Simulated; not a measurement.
Monolayer Ti₂CO₂ (M2XT2 MXene (fcc sites)-type, P-3m1 in the vacuum cell, 5 atoms) under equal strain ε along x and y, atoms relaxed, DFT-PBE with PAW potentials. Strained cells keep size and symmetry, so buckling is not allowed; words on stability below refer to the unstrained layer.

| ε (%) | tension xx (N/m) |
|---|---|
| -4 | -16.06 |
| -2 | ? |
| 0 | 0.00 |
| 2 | 6.52 |
| 4 | 12.07 |

Task: Fit the shown tensions and predict the withheld one.

Result: A parabola gives σ = -0.01 + 351.6ε + (-1244)ε² N/m, whose slope estimates C11 + C12. At ε = -0.02 that is -7.54 N/m. The run itself gave -7.58 N/m.

The layer was typed in or built on a layer type; whether it exists free-standing was not checked. The PBE relaxation kept the symmetry of its start; whether a distortion lowers the energy is not shown. The run is not spin-polarised.

Potentials: the later of the program's two PAW sets.
